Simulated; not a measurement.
**RaPt (space group P6_3/mmc, from a cell of BaPt)**

Method: PBE, scalar-relativistic; no spin polarisation; PAW, 600 eV, Γ-centred 6×6×5 mesh, 0.05 eV Gaussian smearing. The datasets are the program's generated set soft_2.

```cif
data_structure
_symmetry_space_group_name_H-M 'P 1'
_symmetry_Int_Tables_number 1
_cell_length_a 5.2667
_cell_length_b 10.5335
_cell_length_c 5.5045
_cell_angle_alpha 90.000
_cell_angle_beta 90.000
_cell_angle_gamma 120.000
_cell_volume 264.46
loop_
_atom_site_label
_atom_site_type_symbol
_atom_site_fract_x
_atom_site_fract_y
_atom_site_fract_z
_atom_site_occupancy
Ra1 Ra 0.33333 0.33333 0.25000 1
Ra2 Ra 0.66667 0.16667 0.75000 1
Pt1 Pt 0.00000 0.00000 0.00000 1
Pt2 Pt 0.00000 0.00000 0.50000 1
Ra3 Ra 0.33333 0.83333 0.25000 1
Ra4 Ra 0.66667 0.66667 0.75000 1
Pt3 Pt 0.00000 0.50000 0.00000 1
Pt4 Pt 0.00000 0.50000 0.50000 1
```

This is a trial structure made by placing the elements on a prototype's sites, so it needn't be the stable form.

The cell above (space group P6_3/mmc at a tolerance of 0.05 Å) comes from a relaxation within its symmetry on a finer mesh. All atoms were then moved at random (spread 0.05 Å) and the cell was relaxed without symmetry at fixed volume.

A non-hydrostatic stress of up to 0.3 GPa remains in this cell.

Question: What does it relax into?

Answer: It returns: the energy ends 0.2 meV/atom under the undisturbed cell and space group P6_3/mmc is found again (tolerance 0.05 Å). The test covers only distortions that fit this cell.

step (a selection, trial steps included), E − E(end) (meV/atom) and a bar:
```
        1        7.7 ##############################
        2        3.0 ############
        3        0.0 
        4        0.0
```

These numbers lack spin–orbit coupling. The k-mesh is coarse, so small energy differences aren't converged.

Wall time of the runs with 8 atoms in the input, where recorded: PBE single point, 2.5 min; PBE fixed-volume relaxation, 30 min. They ran on 2 threads (processor not recorded). Launch command: `dft run input.yaml --threads 2 --pin off --max-ram 2662MiB --backend cpu --events-out ev --progress --plain --runs-dir out`. The times give a sense of scale, and aren't a controlled comparison. The program was a development build.
